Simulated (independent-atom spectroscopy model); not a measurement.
## X-ray reflectivity of ZrO₂ / TaN / SiC

Calculated: specular X-ray reflectivity by Parratt recursion with Névot-Croce roughness and Henke factors; no beam divergence or background; θ is the grazing angle of incidence, not 2θ. Photon energy 10000 eV; layers from the top.

```
layer  density (g/cm³)  thickness (nm)  roughness of its top (nm)
 ZrO₂             5.35            7.53                       0.68
  TaN             13.7            2.63                       0.53
  SiC             3.21       substrate                       0.74
```

(θ (°), log₁₀ R): (0.100, -0.01), (0.150, -0.02), (0.200, -0.04), (0.250, -0.16), (0.300, -0.40), (0.350, -0.88), (0.400, -1.67), (0.450, -1.80), (0.500, -1.56), (0.550, -1.54), (0.600, -1.68), (0.650, -1.96), (0.700, -2.36), (0.750, -2.81), (0.800, -2.94), (0.850, -2.84), (0.900, -2.82), (0.950, -2.93), (1.000, -3.16), (1.050, -3.52), (1.100, -4.08), (1.150, -4.95), (1.200, -5.18), (1.250, -4.84), (1.300, -4.78), (1.350, -4.85), (1.400, -4.91), (1.450, -4.91), (1.500, -4.94), (1.550, -5.05), (1.600, -5.26), (1.650, -5.58), (1.700, -5.86), (1.750, -5.81), (1.800, -5.64), (1.850, -5.56), (1.900, -5.59), (1.950, -5.70), (2.000, -5.90), (2.050, -6.15), (2.100, -6.43), (2.150, -6.64), (2.200, -6.72), (2.250, -6.75), (2.300, -6.80), (2.350, -6.91), (2.400, -7.06), (2.450, -7.26), (2.500, -7.49), (2.550, -7.72)

The reflectivity stays below one half from 0.3° on. Away from its ends the grid shows 4 minima deeper than 0.02 in log₁₀ R, and log₁₀ R is -7.7 at 2.55°.
